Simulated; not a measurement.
AlMo$_{2}$C in space group P6_3/mmc (No. 194; Al on 2d, Mo on 4f, C on 2a) under volume change, plane-wave PAW PBEsol, shape and atoms relaxed at each volume.

| V (Å³/atom) | E − E(relaxed) (meV/atom) | P (GPa) |
|---|---|---|
| 11.852 | 81.9 | 24.50 |
| 12.243 | 34.2 | 14.88 |
| 12.634 | ___ | ___ |
| 13.024 | 0.0 | 0.00 |
| 13.415 | ___ | ___ |
| 13.806 | 27.4 | -10.66 |
| 14.197 | 58.2 | -14.43 |

Question: Some entries are withheld; supply them.

Answer: 
- 12.634, E − E(relaxed) (meV/atom): 8.1
- 12.634, P (GPa): 6.80
- 13.415, E − E(relaxed) (meV/atom): 7.2
- 13.415, P (GPa): -5.76

Question: What does a third-order Birch–Murnaghan fit give for V₀, B₀ and B′?

Answer: V₀ = 13.02 Å³/atom, B₀ = 207 GPa, B′ = 4.8.

The start of the workflow was typed in or built on a structure type; neither database checked (COD, Materials Project) lists it. Whether it is the stable phase at ambient conditions was not checked. Symmetry was held in the PBEsol relaxation; its stability against distortions is not shown here. No spin polarisation was allowed.

Potentials: the earlier of the program's two PAW sets. The files were generated under PBE; for other functionals the program regenerates the frozen cores, and for LDA and PBEsol the local potential too.
